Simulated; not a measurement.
## Phonons of zincblende-structured CmAs

Computed with an electronic-structure code (plane waves, PAW, 420 eV cutoff): PBE+U (U_eff = 4 eV on Cm 5f), scalar-relativistic, collinear spin, Gaussian smearing of 0.05 eV; PAW files: the program's generated set soft_2.

```cif
data_structure
_symmetry_space_group_name_H-M 'P 1'
_symmetry_Int_Tables_number 1
_cell_length_a 4.6831
_cell_length_b 4.6831
_cell_length_c 4.6831
_cell_angle_alpha 60.000
_cell_angle_beta 60.000
_cell_angle_gamma 60.000
_cell_volume 72.62
loop_
_atom_site_label
_atom_site_type_symbol
_atom_site_fract_x
_atom_site_fract_y
_atom_site_fract_z
_atom_site_occupancy
Cm1 Cm 0.00000 0.00000 0.00000 1
As1 As 0.25000 0.25000 0.25000 1
```

The start was a prototype's sites filled with these elements. The Crystallography Open Database lists the compound in space group Fm-3m (rock salt), so this is a trial structure.

Moments typed, the run going on from the state of an earlier one (μB, in the order of the atoms): 7.49, 0.0.

The spin moment ends at 7.00 μB for each cell as shown.

Force constants come from finite displacements in a 2×2×2 supercell (the unit cell's 6×6×6 k-mesh, folded to it); the long-range dipole term is included. Masses typed (u): Cm 247.0. Points in reciprocal vectors of this cell: Γ = (0.000, 0.000, 0.000), X = (-0.500, -0.500, 0.000), U = (-0.375, -0.375, 0.250), K = (-0.375, 0.000, 0.375), L = (0.000, 0.000, 0.500), W = (-0.500, -0.250, 0.250).

Frequencies at the named points (cm⁻¹, imaginary ones negative):
| point | ω (cm⁻¹) |
| --- | --- |
| Γ | 0 0 0 166 166 197 |
| X | 42 42 102 150 150 168 |
| U | 37 58 94 152 153 166 |
| K | 37 58 94 152 153 166 |
| L | 24 24 93 160 160 170 |
| W | 51 52 93 150 154 165 |

(1) Is the structure dynamically stable along this path, and where does the spectrum end?

(2) What does the harmonic approximation give for the vibrational free energy, entropy and heat capacity?

Answers:

(1) Yes: no branch is imaginary beyond numerical noise. The highest frequency is 197 cm⁻¹, at Γ. Points that don't fit the supercell are interpolated.

(2) Zero-point energy 20.0 meV/atom.
```json
{"T (K)": "100", "F_vib (meV/atom)": "8.8", "S (J/K per mole of atoms)": "22.3", "C_V (J/K per mole of atoms)": "19.9"}
{"T (K)": "200", "F_vib (meV/atom)": "-22.9", "S (J/K per mole of atoms)": "37.6", "C_V (J/K per mole of atoms)": "23.4"}
{"T (K)": "300", "F_vib (meV/atom)": "-67.1", "S (J/K per mole of atoms)": "47.2", "C_V (J/K per mole of atoms)": "24.2"}
{"T (K)": "400", "F_vib (meV/atom)": "-119.9", "S (J/K per mole of atoms)": "54.3", "C_V (J/K per mole of atoms)": "24.5"}
{"T (K)": "500", "F_vib (meV/atom)": "-179.1", "S (J/K per mole of atoms)": "59.8", "C_V (J/K per mole of atoms)": "24.7"}
{"T (K)": "600", "F_vib (meV/atom)": "-243.4", "S (J/K per mole of atoms)": "64.3", "C_V (J/K per mole of atoms)": "24.8"}
{"T (K)": "700", "F_vib (meV/atom)": "-312.1", "S (J/K per mole of atoms)": "68.1", "C_V (J/K per mole of atoms)": "24.8"}
{"T (K)": "800", "F_vib (meV/atom)": "-384.4", "S (J/K per mole of atoms)": "71.4", "C_V (J/K per mole of atoms)": "24.8"}
{"T (K)": "900", "F_vib (meV/atom)": "-459.9", "S (J/K per mole of atoms)": "74.3", "C_V (J/K per mole of atoms)": "24.9"}
{"T (K)": "1000", "F_vib (meV/atom)": "-538.4", "S (J/K per mole of atoms)": "76.9", "C_V (J/K per mole of atoms)": "24.9"}
```

The highest mode, 197 cm⁻¹, is worth 280 K. At 300 K the heat capacity has reached 97 % of the classical limit 3R = 24.9 J/K per mole of atoms, since all modes lie under k_BT.

It took of the order of 20 core-minutes on a shared host.

For elements this heavy, spin–orbit coupling would shift levels and gaps; it isn't included here. Site moments are of spin, integrated over atomic spheres. No antiparallel order was tried.
